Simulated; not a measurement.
CoF2:
```yaml
crystal:
  lattice:
    - [3.13652, 0.00000, 0.00000]
    - [-1.56826, 2.71631, 0.00000]
    - [0.00000, 0.00000, 30.00000]
  atoms:
    - { symbol: F, position: [0.66667, 0.33333, 0.46827] }
    - { symbol: Co, position: [0.00000, 0.00000, 0.50000] }
    - { symbol: F, position: [0.33333, 0.66667, 0.53173] }
```
The run is spin-polarised; directions of the spins, atom by atom: 0 ↑ 0.
Free-standing layer in the xy plane with vacuum along z and no interaction between images.

Relaxed with r²SCAN+D4. Special points in fractions of this cell's reciprocal vectors: Γ (0.000, 0.000, 0.000); M (0.500, 0.000, 0.000); K (0.333, 0.333, 0.000).

Question: List the band energies nearest the valence-band maximum at these points for r²SCAN+D4 (plane waves, PAW).

Answer: In eV from the valence-band maximum; about four levels below and three above (degenerate sets whole), none deeper than 8.9 eV; … stands for higher levels left out; points with the same levels are listed once.

```
k                            below           above
---  -----------------------------  --------------
Γ ↑        -2.13 -2.13 -1.00 -1.00     3.65 5.98 …
M ↑        -2.02 -1.95 -1.61 -0.99               …
K ↑        -1.85 -1.85 -1.43 -1.43               …
Γ ↓  -4.28 -4.28 -4.09 -0.51 -0.51  2.16 3.55 3.55
M ↓         -4.46 -4.37 -0.31 0.00  1.93 3.07 3.38
K ↓        -4.44 -4.44 -0.04 -0.04  1.86 3.12 3.12
```

Space group P-3m1 (1T MX2-type). The layer was typed in or built on a layer type; whether it exists free-standing was not checked. The cell was relaxed with r²SCAN+D4 under the symmetry of its start; whether a distortion lowers the energy is not shown. The final state is ferromagnetic, the only order run, not a proven ground state. The cell computed holds one magnetic atom, so no antiferromagnetic order was within reach. Other orbital occupations within this spin state were not tried. No Hubbard U is applied.

Potentials: the later of the program's two PAW sets.
